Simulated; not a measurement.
BeBr₂ in space group Ibam (No. 72; Be on 4a, Br on 8j) is relaxed with r²SCAN+D4 in a plane-wave PAW code. What lattice parameters of the conventional cell result?

a = 5.584 Å, b = 10.495 Å, c = 5.532 Å.

Give the free coordinates with the occupied sites.

In one choice of origin and axes:

```csv
atom,site,symmetry,x,y,z
Be,4a,222,0.0000,0.0000,0.2500
Br,8j,..m,0.2146,0.1145,0.0000
```

Is it a metal or does it have a gap at this level?

A gap of 6.01 eV, indirect.

The first step of the workflow began from a Materials Project structure, measured or hypothetical; the Crystallography Open Database files this formula in space group No. 72, but the cells were not matched. Its standing as an ambient phase is unchecked. The cell was relaxed with r²SCAN+D4 under the symmetry of its start; whether a distortion lowers the energy is not shown. Spin–orbit coupling is left out wherever it is not named.

Potentials: the later of the program's two PAW sets.
